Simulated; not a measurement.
KNbO$_{3}$ (cubic perovskite)

```
KNbO3
1.0
    4.02639     0.00000     0.00000
    0.00000     4.02639     0.00000
    0.00000     0.00000     4.02639
K Nb O
1 1 3
Cartesian
  0.00000   0.00000   0.00000
  2.01320   2.01320   2.01320
  0.00000   2.01320   2.01320
  2.01320   2.01320   0.00000
  2.01320   0.00000   2.01320
```

E(V) scan at fixed shape, V₀ the volume above. Symmetry pins the atoms to their sites.

Computed with PBE (plane waves to 420 eV, PAW, scalar-relativistic). k mesh 9×9×9 (Γ-centred), Fermi-Dirac smearing 0.05 eV. The energy includes the smearing's −TS. Compression counts positive. KNbO3 is run without spin polarisation. KNbO3 was relaxed with its symmetry unable to fall. This is a high-temperature form of KNbO3. The zero of ΔE is the relaxed starting cell.

The scan covers V/V₀ from 0.940 to 1.060 in 11 points.

Q: What pressure does the cell carry at V/V₀ = 0.940?

A: 12.5 GPa.

Q: What is ΔE at V/V₀ = 0.940?

A: 28.9 meV/atom.

Q: What is ΔE at V/V₀ = 1.060?

A: 23.1 meV/atom.

(Under strain, the slope of the energy per volume gives the stress and its curvature an elastic modulus.)
